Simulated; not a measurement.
Y$_{2}$Co$_{3}$Si$_{5}$:
```cif
data_Co6Si10Y4
_chemical_formula_sum 'Y4 Co6 Si10'
_space_group_name_H-M_alt 'P 1'
_space_group_IT_number 1
_cell_length_a 7.80311
_cell_length_b 7.80311
_cell_length_c 5.49214
_cell_angle_alpha 70.731
_cell_angle_beta 109.269
_cell_angle_gamma 86.637
loop_
_space_group_symop_operation_xyz
  'x, y, z'
loop_
_atom_site_label
_atom_site_type_symbol
_atom_site_fract_x
_atom_site_fract_y
_atom_site_fract_z
_atom_site_occupancy
Y1 Y 0.86940 0.40078 0.73627 1
Y2 Y 0.13060 0.59922 0.26373 1
Y3 Y 0.40078 0.86940 0.76373 1
Y4 Y 0.59922 0.13060 0.23627 1
Co1 Co 0.26253 0.46213 0.87338 1
Co2 Co 0.73747 0.53787 0.12662 1
Co3 Co 0.46213 0.26253 0.62662 1
Co4 Co 0.53787 0.73747 0.37338 1
Co5 Co 0.00403 0.00403 0.75000 1
Co6 Co 0.99597 0.99597 0.25000 1
Si1 Si 0.06103 0.73925 0.66329 1
Si2 Si 0.93897 0.26075 0.33671 1
Si3 Si 0.73925 0.06103 0.83671 1
Si4 Si 0.26075 0.93897 0.16329 1
Si5 Si 0.21628 0.21628 0.75000 1
Si6 Si 0.78372 0.78372 0.25000 1
Si7 Si 0.51141 0.51141 0.75000 1
Si8 Si 0.48859 0.48859 0.25000 1
Si9 Si 0.76833 0.76833 0.75000 1
Si10 Si 0.23167 0.23167 0.25000 1
```
The run is spin-polarised; directions of the larger spins, atom by atom (Co1 to Co4 also point ↓, with only about 0.2 μB each, and are shown as 0): 0 0 0 0 0 0 0 0 ↓ ↓ 0 0 0 0 0 0 0 0 0 0.

Relaxed with r²SCAN.

**Question.** Which orbitals make up the states near the Fermi level in r²SCAN (plane waves, PAW)?

**Answer.** Within 0.5 eV of the Fermi level: Co 3d 49 %, Si 3p 23 %, Y 4d 19 %. Projections are on Löwdin-orthogonalised atomic valence shells; empty p or d shells of many metals are not among them.

**Question.** Tabulate the density of states.

**Answer.** States/eV per cell of 20 atoms, in 0.25 eV bins, energy from the Fermi level.

```tsv
E (eV)	total	Co 3d	Si 3p	Y 4d
-7.85	4.64	0.29	1.05	0.55
-7.60	6.95	0.49	1.69	0.74
-7.35	5.74	0.47	1.33	0.62
-7.10	5.63	0.58	1.26	0.61
-6.85	3.91	0.53	0.82	0.40
-6.60	0.69	0.12	0.12	0.08
-6.35	0.96	0.08	0.60	0.08
-6.10	1.65	0.17	0.97	0.14
-5.85	2.72	0.30	1.56	0.23
-5.60	6.07	0.67	3.58	0.48
-5.35	7.03	0.87	4.15	0.55
-5.10	7.29	1.16	4.22	0.61
-4.85	8.43	1.62	4.59	0.79
-4.60	8.19	1.86	4.44	0.66
-4.35	9.76	2.50	5.16	0.85
-4.10	11.60	3.37	6.01	1.00
-3.85	14.10	4.36	7.14	1.40
-3.60	14.21	5.22	6.65	1.29
-3.35	17.53	7.71	7.28	1.55
-3.10	13.69	6.80	5.04	1.09
-2.85	17.52	10.37	5.15	1.18
-2.60	18.62	12.23	4.27	1.20
-2.35	20.38	14.17	3.49	1.56
-2.10	20.28	15.41	2.29	1.40
-1.85	25.70	19.92	2.17	2.09
-1.60	30.49	24.30	2.42	2.21
-1.35	27.69	21.03	2.87	2.28
-1.10	20.00	13.50	2.97	2.25
-0.85	14.66	9.29	2.49	1.88
-0.60	10.94	6.07	2.24	1.71
-0.35	7.81	4.08	1.75	1.31
-0.10	7.42	3.61	1.73	1.45
0.15	7.56	3.61	1.77	1.52
0.40	6.42	2.88	1.50	1.45
0.65	6.14	2.73	1.44	1.37
0.90	6.98	3.00	1.66	1.50
1.15	5.88	2.24	1.52	1.38
1.40	5.55	1.67	1.46	1.56
1.65	8.20	2.11	2.11	2.36
1.90	7.64	1.97	1.99	2.15
2.15	9.56	2.12	2.33	3.10
2.40	11.76	2.43	2.90	3.78
2.65	12.10	2.24	3.06	4.04
2.90	13.08	2.13	3.30	4.49
3.15	10.83	1.46	2.52	3.97
3.40	11.18	1.33	2.79	4.14
3.65	10.26	1.02	2.48	3.98
3.90	10.93	0.92	2.39	4.48
4.15	12.05	0.88	2.53	5.15
4.40	13.16	0.85	2.69	5.87
4.65	12.84	0.70	2.47	6.00
4.90	13.48	0.68	2.66	5.99
```

Space group C2/c. The first step of the workflow began from a Materials Project structure, measured or hypothetical; the Crystallography Open Database copy checked does not list it. Its standing as an ambient phase is unchecked. Symmetry was held in the r²SCAN relaxation; its stability against distortions is not shown here. Magnetic state: ferromagnetic, chosen from 3 collinear starts compared on coarse meshes (ties went to the first, and starts can fall back to one state), not a proven ground state. Other orbital occupations within this spin state were not tried. Spin–orbit coupling is left out wherever it is not named.

Potentials: the later of the program's two PAW sets.
